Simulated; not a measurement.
BaGaSnH (space group P3m1)

```xyz
4
Lattice="4.5441 0.0000 0.0000 -2.2721 3.9353 0.0000 0.0000 0.0000 5.3212" Properties=species:S:1:pos:R:3 pbc="T T T"
Ba     0.0000     2.6236     5.3021
Ga     0.0000     0.0000     2.2083
Sn     2.2721     1.3118     2.8703
H      0.0000     0.0000     0.4943
```

The slice is a (1 -1 0 0) plane (indices of the conventional cell) through the point (0.667, 0.333, 0.539) (fractional), spanned by u = [110] and v = [001] in vectors of this cell: u (4.54 Å) and v (5.32 Å, at 90° to u). It covers one period; positions are fractions (u, v).

Computed with r2SCAN+rVV10 (plane waves to 500 eV, PAW, scalar-relativistic). k mesh 8×8×6. Inside the PAW spheres the values are not all-electron values, and peaks at nuclei hang on which shells count as valence. BaGaSnH was relaxed with its symmetry unable to fall.

Task: Sketch the electrostatic potential energy of an electron, from the cell's mean on this plane as a map.

Result: 
```
v \ u  0.00   0.11   0.22  0.33  0.44  0.56  0.67   0.78   0.89
-----  ----  -----  -----  ----  ----  ----  ----  -----  -----
0.88      x  <-2.0   -0.8   4.2   3.5   3.5   4.2   -0.8  <-2.0
0.75    2.1    3.4    5.2   4.9   3.7   3.7   4.9    5.2    3.4
0.62    6.4    6.2    5.3   3.7   2.2   2.2   3.7    5.3    6.2
0.50    6.3    5.8    4.2   1.5  -1.4  -1.4   1.5    4.2    5.8
0.38    6.7    6.2    4.7   2.1  -0.5  -0.5   2.1    4.7    6.2
0.25    3.1    4.1    5.0   4.5   3.5   3.5   4.5    5.0    4.1
0.12      x  <-2.0   -0.6   4.9   5.5   5.5   4.9   -0.6  <-2.0
0.00      x      x  <-2.0   3.8   4.9   4.9   3.8  <-2.0      x
```

Values: electrostatic potential energy of an electron, from the cell's mean, in eV. Points within 0.7 Å of a nucleus are blanked (x), as the pseudised field means little there. Values under -2 eV are set to -2. The zero, the cell's mean, hangs on the PAW cores.
